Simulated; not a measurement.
TiSi:
```
CELL_PARAMETERS angstrom
      6.53316     0.00000     0.00000
      0.00000     3.64838     0.00000
      0.00000     0.00000     5.00872
ATOMIC_POSITIONS crystal
  Ti 0.67605 0.25000 0.37121
  Ti 0.32395 0.75000 0.62879
  Ti 0.82395 0.75000 0.87121
  Ti 0.17605 0.25000 0.12879
  Si 0.54424 0.25000 0.85409
  Si 0.45576 0.75000 0.14591
  Si 0.95576 0.75000 0.35409
  Si 0.04424 0.25000 0.64591
```

Relaxed with PBE. Special points in fractions of this cell's reciprocal vectors: Γ (0.000, 0.000, 0.000); X (0.500, 0.000, 0.000); S (0.500, 0.500, 0.000); Y (0.000, 0.500, 0.000); Z (0.000, 0.000, 0.500); U (0.500, 0.000, 0.500); R (0.500, 0.500, 0.500); T (0.000, 0.500, 0.500).

**Question.** List the band energies nearest the Fermi level at these points for plane-wave PAW PBE.

**Answer.** In eV from the Fermi level; about four levels below and three above (degenerate sets whole), none deeper than 8.9 eV; points with the same levels are listed once.

```json
[
 {"k": "Γ", "below": "-0.68 -0.49 -0.32 -0.19", "above": "0.32 0.56 0.62"},
 {"k": "X", "below": "-0.73 -0.73 -0.44 -0.44", "above": "0.36 0.36 0.60 0.60"},
 {"k": "S", "below": "-1.67 -1.67 -1.67 -1.67", "above": "1.67 1.67 1.67 1.67"},
 {"k": "Y", "below": "-1.60 -1.60 -1.59 -1.59", "above": "1.42 1.42 1.77 1.77"},
 {"k": "Z", "below": "-0.86 -0.86 -0.26 -0.26", "above": "0.42 0.42 0.73 0.73"},
 {"k": "U", "below": "-0.90 -0.90 -0.66 -0.66", "above": "0.41 0.41 0.72 0.72"},
 {"k": "R", "below": "-1.31 -1.31 -1.31 -1.31", "above": "1.24 1.24 1.24 1.24"},
 {"k": "T", "below": "-0.43 -0.43 -0.03 -0.03", "above": "0.72 0.72 1.73 1.73"}
]
```

Space group Pnma. The first step of the workflow began from a Materials Project structure, measured or hypothetical; the Crystallography Open Database copy checked does not list it. COD files the formula under space group No. 25, so this cell is another polymorph or a model. Its standing as an ambient phase is unchecked. The cell was relaxed with PBE under the symmetry of its start; its stability against distortions is not shown here. The run is not spin-polarised.

Potentials: the later of the program's two PAW sets.
